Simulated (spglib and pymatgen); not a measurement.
# PtSe2: a form to analyse

```
PtSe2
1.0
    3.71731     0.00000     0.00000
   -1.85866     3.21928     0.00000
    0.00000     0.00000     5.82007
Pt Se
1 2
Direct
  0.00000   0.00000   0.00000
  0.66667   0.33333   0.77461
  0.33333   0.66667   0.22539
```

Task: Compute the reciprocal basis b1, b2, b3 (a_i·b_j = 2π δ_ij).

Result: rows in 1/Å:
```
1.6903  0.9759  0.0000
0.0000  1.9517  0.0000
0.0000  0.0000  1.0796
```

Zone volume 3.561 Å⁻³.

Task: How many irreducible k-points remain of a Γ-centred 18×18×8 mesh, with time reversal?

Result: 266 of 2592.

Coordinates from mp-1115 of the Materials Project (computed, not measured). By spglib and pymatgen, symprec 0.01 Å.
